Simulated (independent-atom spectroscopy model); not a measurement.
# Angle-resolved photoemission from 0.36 nm Ti on Al₂O₃

Calculated: angle-resolved photoelectron peak ratio of a uniform film on a substrate, with effective attenuation lengths from TPP-2M inelastic mean free paths (nominal band gaps) corrected for elastic scattering by the single-scattering albedo, Dirac-Hartree-Slater cross sections, magic-angle geometry in the dipole approximation. Angles are from the surface normal. Film Ti (4.04 g/cm³) on Al₂O₃ (3.95 g/cm³), photon energy 1486.7 eV, peaks Ti 2p3/2 (film) and O 1s (substrate).

Attenuation lengths: 1.91 nm for the film peak in the film, 1.79 nm for the substrate peak in the film and 2.06 nm in the substrate.

The ratio is R = R∞·[1 − exp(−d/(L_f cos θ))]/exp(−d/(L_s cos θ)), with L_f and L_s the first two lengths and R∞ = 1.181 the ratio of the bulk signals, which holds the third.

| emission angle (°) | film/substrate ratio |
| --- | --- |
| 0 | 0.248 |
| 10 | 0.252 |
| 20 | 0.265 |
| 30 | 0.291 |
| 40 | 0.334 |
| 45 | 0.367 |
| 50 | 0.410 |
| 55 | 0.469 |
